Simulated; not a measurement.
CdSiP2 (chalcopyrite)

```
CELL_PARAMETERS angstrom
     -2.84718     2.84718     5.24082
      2.84718    -2.84718     5.24082
      2.84718     2.84718    -5.24082
ATOMIC_POSITIONS crystal
  Cd 0.75000 0.25000 0.50000
  Cd 0.00000 0.00000 0.00000
  Si 0.25000 0.75000 0.50000
  Si 0.50000 0.50000 0.00000
  P  0.17117 0.12500 0.54617
  P  0.57883 0.62500 0.45383
  P  0.37500 0.82883 0.95383
  P  0.87500 0.42117 0.04617
```

This relaxed cell (volume V₀) is scaled evenly in all directions, its shape held. The atoms relax within the cell's symmetry.

Level of theory: r2SCAN (plane waves to 500 eV, PAW, scalar-relativistic). k mesh 8×8×8 (Γ-centred), Fermi-Dirac smearing 0.05 eV. E stands for the smeared free energy. Compression counts positive. CdSiP2 was relaxed with its symmetry unable to fall. Relaxed CdSiP2 has the space group of a phase filed in the COD or a table of measured cells, and wasn't matched to it further. The zero of ΔE is the relaxed starting cell.

| V/V₀ | P (GPa) | ΔE (eV/atom) |
|---|---|---|
| 0.840 | 21.3 | 0.1930 |
| 0.872 | 15.4 | 0.1156 |
| 0.904 | 10.5 | 0.0610 |
| 0.936 | 6.4 | 0.0255 |
| 0.968 | 2.9 | 0.0060 |
| 1.000 | 0.0 | 0.0000 |
| 1.032 | -2.4 | ___ |
| 1.064 | -4.5 | 0.0201 |
| 1.096 | -6.2 | 0.0429 |
| 1.128 | -7.6 | ___ |
| 1.160 | -8.8 | 0.1074 |

Question: Complete the blanks.

Answer: 
- 1.032, ΔE (eV/atom): 0.0053
- 1.128, ΔE (eV/atom): 0.0724

(A scan under strain: stresses follow from slopes of the energy per volume, elastic moduli from its curvatures.)
